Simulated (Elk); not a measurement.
An Elk run on ScHg with settings drawn from a wide range, so not all are converged; totals and levels move with the basis, and no second program has checked them. Method: DFT, PBEsol, all-electron APW+lo, Dirac cores, scalar-relativistic bands (Elk 11.2.3 with local patches). Elk's input is in atomic units.

Command: `OMP_NUM_THREADS=1 elk` The run took about 16 s on 1 thread of a shared machine.

```
tasks
  0
  110
  115

xctype
  22

rgkmax
  9

gmaxvr
  18

lmaxapw
  10

lmaxo
  8

lmaxi
  4

nrmtscf
  1

nempty
  8

epspot
  1e-06

epsengy
  1e-05

maxscl
  60

swidth
  0.0005

stype
  3

lradstp
  4

mixtype
  3

hmaxvr
  4

tforce
  .false.

sppath
  './'

avec
  6.71178484000 0.00000000000 0.00000000000
  0.00000000000 6.71178484000 0.00000000000
  0.00000000000 0.00000000000 6.71178484000

atoms
  2
  'Sc.in'
  1
  0.500000000000 0.500000000000 0.500000000000   0.000 0.000 0.000
  'Hg.in'
  1
  0.000000000000 0.000000000000 0.000000000000   0.000 0.000 0.000

ngridk
  5 5 5
```

Muffin-tin radii in the species files: Sc 2.28, Hg 2.66 bohr.

Structure from Materials Project entry mp-11471 (possibly hypothetical), not relaxed further. The listed cell was then made from it by scaling, straining or moving an atom.

Spin polarisation is left out, and whether a magnetic state lies lower isn't shown here.

Spin–orbit coupling is left out, though it moves levels of the heavy atoms by tenths of an eV or more.

Question: What does the run give?

Answer: It converged; total energy -20419.8257 Ha, charge error 0.0003 e; sphere charges Sc1 18.85, Hg2 78.74 e; gap none; Sc1 core levels 1s 4386.2, 2s 468.8, 2p1/2 386.2, 2p3/2 381.6 eV below the Fermi level; 18 SCF iterations.
